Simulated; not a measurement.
YN:
```yaml
crystal:
  lattice:
    - [0.00000, 2.45300, 2.45300]
    - [2.45300, 0.00000, 2.45300]
    - [2.45300, 2.45300, 0.00000]
  atoms:
    - { symbol: Y, position: [0.50000, 0.50000, 0.50000] }
    - { symbol: N, position: [0.00000, 0.00000, 0.00000] }
```

Relaxed with the unnamed program at the PBE level (PAW). Indices refer to the conventional cell of Fm-3m, a = 4.9060 Å, b = 4.9060 Å, c = 4.9060 Å, α = 90.00°, β = 90.00°, γ = 90.00°.

Question: Simulate the powder diffraction pattern (Cu Kα1, λ = 1.54056 Å; lines above 1 %) up to 2θ = 90°.

Answer: Simulated powder pattern, Cu Kα1, λ = 1.54056 Å (kinematic, ideal powder, no thermal factors, no anomalous dispersion; the 30 strongest lines at most, above 1 %, up to 2θ = 90°):

```tsv
2θ (°)	d (Å)	I/Imax (%)	hkl
31.56	2.832	100	(111)
36.60	2.453	93	(200)
52.73	1.735	61	(220)
62.76	1.479	45	(311)
65.90	1.416	20	(222)
77.81	1.227	9.3	(400)
86.37	1.126	20	(331)
89.20	1.097	27	(420)
```

Symmetry was held in the PBE relaxation. No spin polarisation was allowed.

Potentials: the later of the program's two PAW sets.
